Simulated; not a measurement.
A starting guess for SiO2:

```yaml
crystal:
  lattice:
    - [4.33157, 0.00000, 0.00000]
    - [0.00000, 4.33157, 0.00000]
    - [0.00000, 0.00000, 2.78955]
  atoms:
    - { symbol: Si, position: [0.00000, 0.00000, 0.00000] }
    - { symbol: Si, position: [0.50000, 0.50000, 0.50000] }
    - { symbol: O, position: [0.30496, 0.30496, 0.00000] }
    - { symbol: O, position: [0.80496, 0.19504, 0.50000] }
    - { symbol: O, position: [0.19504, 0.80496, 0.50000] }
    - { symbol: O, position: [0.69504, 0.69504, 0.00000] }
```

What pressure and largest force component does DFT-PBE with PAW potentials find here?

-21.6 GPa and 0.47 eV/Å.

Cell and atoms are relaxed under the start's symmetry. What changes?

The volume shrinks by 7.7 % and the energy changes by -54 meV/atom; space group P4_2/mnm. Structure at the end of this first relaxation, on a 6×6×9 k-mesh:
```yaml
crystal:
  lattice:
    - [4.23641, 0.00000, 0.00000]
    - [0.00000, 4.23641, 0.00000]
    - [0.00000, 0.00000, 2.69039]
  atoms:
    - { symbol: Si, position: [0.00000, 0.00000, 0.00000] }
    - { symbol: Si, position: [0.50000, 0.50000, 0.50000] }
    - { symbol: O, position: [0.30699, 0.30699, 0.00000] }
    - { symbol: O, position: [0.80699, 0.19301, 0.50000] }
    - { symbol: O, position: [0.19301, 0.80699, 0.50000] }
    - { symbol: O, position: [0.69301, 0.69301, 0.00000] }
```

This is a known high-pressure phase of the composition, computed here at zero pressure and temperature. The cell was relaxed with PBE under the symmetry of its start; its stability against distortions is not shown here.

Potentials: the later of the program's two PAW sets.
